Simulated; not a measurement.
Here is the system:

GaN:
```
CELL_PARAMETERS angstrom
      5.47050     0.00000     0.00000
      0.00000     5.47050     0.00000
      0.00000     0.00000     3.18330
ATOMIC_POSITIONS crystal
  Ga 0.32060 0.67940 0.00000
  Ga 0.67940 0.32060 0.00000
  Ga 0.82060 0.82060 0.50000
  Ga 0.17940 0.17940 0.50000
  N  0.31751 0.31751 0.00000
  N  0.68249 0.68249 0.00000
  N  0.18249 0.81751 0.50000
  N  0.81751 0.18249 0.50000
```

This is the PBEsol-relaxed structure.

All from PBEsol in a plane-wave PAW code, unless another level is named. Estimate the Born charges (a third of the trace).

Ga +2.63, N -2.63 e.

Next, the static dielectric constant ε0 (ions relaxed, cell fixed)?

10.7 (xx = yy), 8.94 (zz).

Next, the electronic dielectric constant ε∞ (DFPT)?

5.73 (xx = yy), 5.70 (zz).

Space group P4_2/mnm. The start of the workflow was typed in or built on a structure type; neither database checked (COD, Materials Project) lists it. It is not the phase usual at ambient conditions (space group No. 186, 216). Symmetry was held in the PBEsol relaxation; phonons on a q-mesh show no instability. Spin–orbit coupling is left out wherever it is not named.

Potentials: the earlier of the program's two PAW sets. The files were generated under PBE; for other functionals the program regenerates the frozen cores, and for LDA and PBEsol the local potential too.
